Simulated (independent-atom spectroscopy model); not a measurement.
Line intensities are computed for a thin foil, without absorption or detector efficiency. Only a fixed set of main lines is modelled (Kα, Kβ; from Sc Lℓ, Lη, Lα, Lβ1-4,6,15, Lγ1-3; from Gd Mα and Mβ, which are rough), and Siegbahn partners within 80 eV are merged at their weighted mean. Lines under 0.5 % are left out. Conditions: 200 keV beam, spectrum up to 20 keV.

Q: Every element of the compound shows at least one peak. Which elements are present, and in what ratio?

```tsv
energy (keV)	relative intensity
1.254	26.7
2.622	100.0
2.816	8.1
3.313	34.5
3.590	4.0
```

In this model the signal per atom, relative to the largest, is 0.773 for the peak at 1.254, 0.965 for the peak at 2.622, 1.00 for the peak at 3.313.

A: KMgCl₃. Assignments: 1.254 Mg Kα1,2, 2.622 Cl Kα1,2, 2.816 Cl Kβ1,3, 3.313 K Kα1,2, 3.590 K Kβ1,3. Intensity over signal per atom gives Mg 26.7/0.773 ≈ 35, Cl 100.0/0.965 ≈ 100, K 34.5/1.00 ≈ 35, in the ratio 1 : 3 : 1.
